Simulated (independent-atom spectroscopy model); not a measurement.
X-ray fluorescence of Li₃VO₄

Material: Li₃VO₄, density 2.646 g/cm³ (from a cell in the Crystallography Open Database). Simulated primary fluorescence of a thick homogeneous sample (Sherman equation, xraylib cascade cross sections); no secondary enhancement or detector response. Only a fixed set of main lines is modelled (Kα, Kβ; from Sc Lℓ, Lη, Lα, Lβ1-4,6,15, Lγ1-3; from Gd Mα and Mβ, which are rough), and Siegbahn partners within 80 eV are merged at their weighted mean. Lines under 1 keV or 0.3 % are left out.

Conditions: 20.216 keV photons, incidence 45°, take-off 45° from the surface.

```
energy (keV)  assignment  relative intensity  depth (μm)
       4.950     V Kα1,2               100.0          40
       5.427     V Kβ1,3                16.6          51
```

The depth is the 1/e sampling depth of each line in this geometry.

No peak is listed for Li, O: its lines are not excited, lie outside the range or fall under the cut.
